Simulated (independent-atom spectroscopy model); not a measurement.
## Neutron scattering length density of Ba₂NiWO₆

Material: Ba₂NiWO₆, density 7.763 g/cm³ (from a cell in the Crystallography Open Database). Computed from tabulated neutron scattering lengths and cross sections; absorption goes as the wavelength, and magnetic scattering is left out.

Wavelength 0.5 Å.

```
Scattering length density                                : 4.58 × 10⁻⁶ Å⁻²
Critical q                                               : 0.0152 Å⁻¹
Absorption coefficient                                   : 0.0530 cm⁻¹
Incoherent coefficient                                   : 0.0543 cm⁻¹
N × coherent cross section (no crystal structure)        : 0.367 cm⁻¹
1/e length, absorption and incoherent                    : 93.2 mm
X-ray scattering length density at Cu Kα (rₑNΣf₁, Henke) : 54.2 × 10⁻⁶ Å⁻²
```
